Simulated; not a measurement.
A generated cell, not matched to a known phase here, of SrTiO₃: P1 (No. 1), aP10; a = 5.493 Å, b = 5.494 Å, c = 5.504 Å, α = 60.10°, β = 60.07°, γ = 89.98°. Method: PBEsol (plane waves to 420 eV, PAW, scalar-relativistic). Element references, the lowest calculated here: Sr (Fm-3m), Ti (P6₃/mmc), O (C2/m, ferromagnetic, forced by one molecule a cell; α-O2 is antiferromagnetic); gases are represented by their molecular solids.

Total energies (eV/atom, σ → 0; comparable only within this code, potentials and settings):

```json
[
 {"phase": "SrTiO3 (P1)", "E (eV/atom)": "-1531.450"},
 {"phase": "Sr (Fm-3m)", "E (eV/atom)": "-3492.214"},
 {"phase": "Ti (P6₃/mmc)", "E (eV/atom)": "-2473.897"},
 {"phase": "O (C2/m)", "E (eV/atom)": "-558.291"},
 {"phase": "SrO (Fm-3m)", "E (eV/atom)": "-2028.058"}
]
```

### Question
What is the formation energy of this P1 form of SrTiO3 from the elements?

### Answer
E_f = -1531.450 − [1 × (-3492.214) + 1 × (-2473.897) + 3 × (-558.291)] / 5 = -3.25 eV/atom (-16.3 eV per formula unit).

A lower structure of this composition may exist. Known forms of SrTiO3 include space group No. 221.

Static energies, no anion corrections, no zero-point energy. Values are rounded to 0.01 eV/atom. Not shown to be the ambient phase of their composition (a lower form may be missing, and a cell relaxed within its start's symmetry can be a saddle point): SrTiO3 (P1). The compounds carry no spin polarisation.
